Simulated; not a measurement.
EuIr₂:
```cif
data_Eu2Ir4
_chemical_formula_sum 'Eu2 Ir4'
_space_group_name_H-M_alt 'P 1'
_space_group_IT_number 1
_cell_length_a 5.38537
_cell_length_b 5.38537
_cell_length_c 5.38537
_cell_angle_alpha 60.000
_cell_angle_beta 60.000
_cell_angle_gamma 60.000
loop_
_space_group_symop_operation_xyz
  'x, y, z'
loop_
_atom_site_label
_atom_site_type_symbol
_atom_site_fract_x
_atom_site_fract_y
_atom_site_fract_z
_atom_site_occupancy
Eu1 Eu 0.25000 0.25000 0.25000 1
Eu2 Eu 0.00000 0.00000 0.00000 1
Ir1 Ir 0.62500 0.12500 0.62500 1
Ir2 Ir 0.62500 0.62500 0.62500 1
Ir3 Ir 0.12500 0.62500 0.62500 1
Ir4 Ir 0.62500 0.62500 0.12500 1
```
The run is spin-polarised.

This is the r²SCAN-relaxed structure.

### Question
All from the unnamed program at the r²SCAN level (PAW), unless another level is named. Give the magnetic order.

### Answer
Ferromagnetic among the Eu sites; with the Ir sites counted, ferrimagnetic.

Space group Fd-3m (cubic Laves (MgCu2 type)). The first step of the workflow began from a Materials Project structure, measured or hypothetical; the Crystallography Open Database copy checked does not list it. Its standing as an ambient phase is unchecked. The r²SCAN relaxation kept the symmetry of its start; whether a distortion lowers the energy is not shown. The final state has parallel Eu moments with smaller Ir moments against them, chosen from 3 collinear starts compared on coarse meshes (ties went to the first, and starts can fall back to one state), not a proven ground state. Caveat: open 4f shells can settle in a state that is not the lowest. Other orbital occupations within this spin state were not tried. No Hubbard U is applied. Spin–orbit coupling is left out wherever it is not named.

Potentials: the later of the program's two PAW sets.
